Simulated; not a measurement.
The computed numbers are results of PBEsol, scalar-relativistic (collinear spin) in a plane-wave PAW code at 420 eV, 14×14×14 k-mesh, Gaussian smearing of 0.05 eV; PAW files: the program's generated set soft_2.

A compound XNi2 has these computed properties.

```
Space group                                           : I4/mmm (No. 139)
Conventional cell                                     : a = 3.361 Å, b = 3.361 Å, c = 8.320 Å, α = 90.00°, β = 90.00°, γ = 90.00°
Volume                                                : 15.66 Å³/atom
Band gap                                              : zero (metallic)
Density of states at the Fermi level                  : 0.79 states/(eV·atom)
Magnetic state                                        : non-magnetic (the starting moments died out)
Site spin moments                                     : none
f electrons (orthogonalised atomic orbitals)          : X 1.69
Formation energy from the elements (0 K, uncorrected) : -0.21 eV/atom
```

Sites: X on 2a, Ni on 4e.

Task: Which element is X?
A. Th
B. Ac
C. At
D. Pa

Result: D. X is Pa, so the compound is PaNi2.

The structure was built from a prototype; whether the compound forms in it isn't claimed.

Spin–orbit coupling, which matters for such heavy elements, is left out. The starting moments died out; a magnetic state reached from other starts isn't excluded.

The run behind this (3 atoms in its input, 2 SCF iterations) took 52 s (wall time) on 4 threads (processor not recorded). The program was a development build.
